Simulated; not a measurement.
**Tl2SnHgF4, settings compared**

Launch command:

```bash
dft run input.yaml --threads 1 --pin off --max-ram 2560MiB --backend cpu --events-out ev --progress --plain --runs-dir out
```

input.yaml:

```yaml
crystal:
  lattice:
    - [-3.628683, 3.628683, 3.092829]
    - [3.628683, -3.628683, 3.092829]
    - [3.628683, 3.628683, -3.092829]
  atoms:
    - { symbol: Tl, position: [0.5, 0.0, 0.5] }
    - { symbol: Tl, position: [0.0, 0.5, 0.5] }
    - { symbol: Hg, position: [0.5, 0.5, 0.0] }
    - { symbol: Sn, position: [0.0, 0.0, 0.0] }
    - { symbol: F, position: [0.42321, 0.42321, 0.36514] }
    - { symbol: F, position: [0.57679, 0.94193, 0.0] }
    - { symbol: F, position: [0.05807, 0.05807, 0.63486] }
    - { symbol: F, position: [0.94193, 0.57679, 0.0] }
  symmetry: { tolerance: 0.0003 }
kpoints:
  mp_grid: { grid: [4, 4, 4], shift: [0, 0, 0] }
magnetization:
  spin_polarized: false
scf:
  occupations: { method: fermi_dirac }
hamiltonian:
  pseudopotentials: { kind: paw }
  xc: pbe
basis:
  ecutwfc: 420
output:
  forces: true
  stress: true
  eigenvalues: true
relax:
  max_steps: 40
  cell: {}
```

Origin of the cell: a known structure type with other elements, at an estimated volume, so it need not be a known compound.

The smearing width isn't typed, so it takes its default of 0.1 eV.

Output of this run (shortened):

```
Pseudopotentials: kind: paw
Pseudopotential: Tl, paw, valence charge 13, recommended cutoff 420 eV (normal), Tl.paw
Pseudopotential: Hg, paw, valence charge 20, recommended cutoff 420 eV (normal), Hg.paw
Pseudopotential: Sn, paw, valence charge 14, recommended cutoff 420 eV (normal), Sn.paw
Pseudopotential: F, paw, valence charge 7, recommended cutoff 420 eV (normal), F.paw
Functional definition: PBE
  exchange = pbe_x(kappa = kappa, mu = beta*pi^2/3)
  correlation = pbe_c(beta = beta)
Crystal: 8 atoms, lattice volume = 162.897 Å³
Basis set: ecut = 420 eV, 3139 PW (Γ), exchange–correlation on 90×90×90 points (8 copies of the dense FFT grid, shifted against one another)
Bands: 53, of which v1, the nominal top of the filled ones, is band 44 counted from 1 (43 counted from 0)
Symmetry: 8 space group operations
[… 10 lines left out …]
Initial density: superposition of atomic densities (neutral atoms: chi_scale 0, normalization atom), corrected by the library's trained network
Functional: x = pbe(κ = 0.804, μ = 0.219515), c = pbe(β = 0.066725)
SCF iter   1: F=—  HF=-45958.910642 eV  Δρ=5.36e-3  dr2=4.42e-2
SCF iter   2: F=—  HF=-45958.903069 eV  Δρ=2.14e-3  dr2=5.04e-3  defer=1
SCF iter   3: F=—  HF=-45958.902633 eV  Δρ=1.36e-3  dr2=2.01e-3  defer=2
SCF iter   4: F=—  HF=-45958.902219 eV  Δρ=3.14e-4  dr2=1.46e-4  defer=2
SCF iter   5: F=—  HF=-45958.902186 eV  Δρ=1.03e-4  dr2=1.60e-5  defer=2
SCF iter   6: F=—  HF=-45958.902280 eV  Δρ=2.02e-5  dr2=3.94e-7  defer=2
SCF iter   7: F=-45958.902280 eV  HF=-45958.902280 eV  Δρ=4.24e-6  dr2=3.41e-8
relax step   1: F+E_penalty+E_count = -45958.902280 eV  Δ(F+E_penalty+E_count) = +0.000e0 eV  max|allowed force component| = 8.856e-1 eV/Å  Δτ_max = 0.0000 Å  P = +3.009 GPa  Ω = 162.897 Å³ […]
relax step   2: F+E_penalty+E_count = -45959.712306 eV  Δ(F+E_penalty+E_count) = -8.100e-1 eV  max|allowed force component| = 6.575e-1 eV/Å  Δτ_max = 0.1967 Å  P = +0.555 GPa  Ω = 168.667 Å³ […]
relax step   3: F+E_penalty+E_count = -45960.206681 eV  Δ(F+E_penalty+E_count) = -4.944e-1 eV  max|allowed force component| = 3.193e-1 eV/Å  Δτ_max = 0.1946 Å  P = +1.007 GPa  Ω = 169.595 Å³ […]
relax step   4: F+E_penalty+E_count = -45960.388652 eV  Δ(F+E_penalty+E_count) = -1.820e-1 eV  max|allowed force component| = 1.455e-1 eV/Å  Δτ_max = 0.1949 Å  P = +0.601 GPa  Ω = 179.360 Å³ […]
relax step   5: F+E_penalty+E_count = -45960.421036 eV  Δ(F+E_penalty+E_count) = -3.238e-2 eV  max|allowed force component| = 4.873e-2 eV/Å  Δτ_max = 0.0594 Å  P = +0.042 GPa  Ω = 180.915 Å³ […]
[… 13 lines left out …]
relax step  19: F+E_penalty+E_count = -45960.627901 eV  Δ(F+E_penalty+E_count) = +2.945e-3 eV  max|allowed force component| = 9.243e-4 eV/Å  Δτ_max = 0.0058 Å  P = +0.001 GPa  Ω = 206.238 Å³ […]
relax step  20: F+E_penalty+E_count = -45960.636193 eV  Δ(F+E_penalty+E_count) = -8.292e-3 eV  max|allowed force component| = 8.509e-4 eV/Å  Δτ_max = 0.0000 Å  P = +0.023 GPa  Ω = 206.238 Å³  stress off target by 9.23e-2 GPa […]
relax step  21: F+E_penalty+E_count = -45960.634218 eV  Δ(F+E_penalty+E_count) = +1.974e-3 eV  max|allowed force component| = 8.712e-4 eV/Å  Δτ_max = 0.0024 Å  P = +0.015 GPa  Ω = 207.677 Å³ […]
relax step  22: F+E_penalty+E_count = -45960.633348 eV  Δ(F+E_penalty+E_count) = +8.703e-4 eV  max|allowed force component| = 5.729e-4 eV/Å  Δτ_max = 0.0018 Å  P = -0.004 GPa  Ω = 208.165 Å³ […]
relax step  23: F+E_penalty+E_count = -45960.636998 eV  Δ(F+E_penalty+E_count) = -3.650e-3 eV  max|allowed force component| = 6.367e-4 eV/Å  Δτ_max = 0.0000 Å  P = +0.004 GPa  Ω = 208.165 Å³  stress off target by 3.62e-2 GPa […]
SCF 23 converged in 5 iterations: F = -45960.636998 eV  dr2 = 6.07e-11
basis re-selected at this cell: Δ(F+E_penalty+E_count) = -3.650e-3 eV, ΔP = +0.008 GPa vs the last step (what re-selecting the basis moved, of the pressure what is left beyond the Pulay corre […]
SCF converged after 5 iterations
Free energy (F): -45960.636998 eV
Harris-Foulkes:  -45960.636998 eV  (|F-HF|=1.31e-10)
Internal energy: -45960.636047 eV  (E = F + TS)
E sigma→0 (E₀):  -45960.636523 eV
Entropy (-TS):   -0.000951 eV (-0.119 meV/atom)
Fermi energy:    4.998192 eV
--- Per-component energies (eV) ---
  E_band       = -955.265242
  E_kinetic    = 2274.626519
  E_local      = -9455.694372  (includes V_loc(G=0)·N_el)
  E_nonlocal   = 969.202730
  E_hartree    = 3950.708088
  E_xc         = -1383.983354
  E_vxc        = -1049.916794  (∫ρ·V_xc dr)
  E_paw        = -35202.774667  (= ΣΔE_a)
  E_vpaw       = -1594.908755  (= ΣTr[D̂ρ^β])
  E_aug_tail   = 0.009248  (compensation charges beyond the density's cutoff)
  E_ewald      = -7112.730238
  E_smearing   = -0.000951  (= −TS)
  Σ components = -45960.636998   (vs F -45960.636998, Δ=0.00e0)
--- Forces (eV/Å), atoms counted from 1 ---
  atom   1  Tl     0.000000     0.000000     0.000000
  atom   2  Tl     0.000000     0.000000     0.000000
  atom   3  Hg    -0.000000     0.000000    -0.000000
  atom   4  Sn    -0.000000    -0.000000     0.000000
  atom   5  F      0.000414     0.000414    -0.000637
  atom   6  F      0.000414    -0.000414     0.000637
  atom   7  F     -0.000414    -0.000414    -0.000637
  atom   8  F     -0.000414     0.000414     0.000637
  max |Σ_I F_I| component: 1.56e-17 eV/Å
--- Stress (GPa, compression-positive) ---
       -0.011748       0.000000       0.000000
        0.000000      -0.011748       0.000000
       -0.000000       0.000000       0.036160
  P = ⅓ Tr σ = 0.0042 GPa (0.042 kbar)
--- Relaxed structure (18 steps of the walk, 17 accepted, 5 SCFs on fresh bases) ---
  F+E_penalty+E_count = -45960.636998 eV   max|allowed force component| = 6.367e-4 eV/Å   (the final SCF, on the basis selected at the relaxed cell)
  cell:  # Å, volume = 208.1650 Å³
    - [-3.698658, 3.698658, 3.804165]
    - [3.698658, -3.698658, 3.804165]
    - [3.698658, 3.698658, -3.804165]
  atoms:
    - { symbol: Tl, position: [0.500000, -1.369e-18, 0.500000] }
    - { symbol: Tl, position: [-1.301e-18, 0.500000, 0.500000] }
    - { symbol: Hg, position: [0.5, 0.5, 1.153e-19] }
    - { symbol: Sn, position: [-1.301e-18, -1.369e-18, 1.153e-19] }
    - { symbol: F, position: [0.315638, 0.315638, 0.397255] }
    - { symbol: F, position: [0.684362, 1.081617, 0.0] }
    - { symbol: F, position: [-0.081617, -0.081617, 0.602745] }
    - { symbol: F, position: [1.081617, 0.684362, 0.0] }
```

The same input was run again with these changes:

1. `crystal.symmetry` { tolerance: 0.0003 } → { detect: false }; `scf.initial_density.chi_scale` default → 0.1
2. `scf.lower_state_search` default → "off"
3. `relax.f_tol` default → 0.05; `relax.max_displacement` default → 0.5; `scf.algorithm` default → direct_min

```
 run                       end  SCF iterations  volume (Å³/atom)  max force component (eV/Å)  moment (μB)  ΔE(σ→0) (meV/atom)
base                 converged             162             26.02                       0.001            –                   0
   1  relaxation steps ran out             354                 –                           –            –                   –
   2                 converged             162             26.02                       0.001            –                0.00
   3               cut by time              52                 –                           –            –                   –
```

Energies are compared only where functional, datasets, charge and starting cell are the same.

Caveats of the base run: no spin-orbit coupling, though heavy elements are present; the relaxation held the start's symmetry, so the end may be a saddle point.

The base run ran for 4 min on 1 thread of Arm Neoverse V2 (shared host), peak memory 0.48 GiB, from the program's own first density.
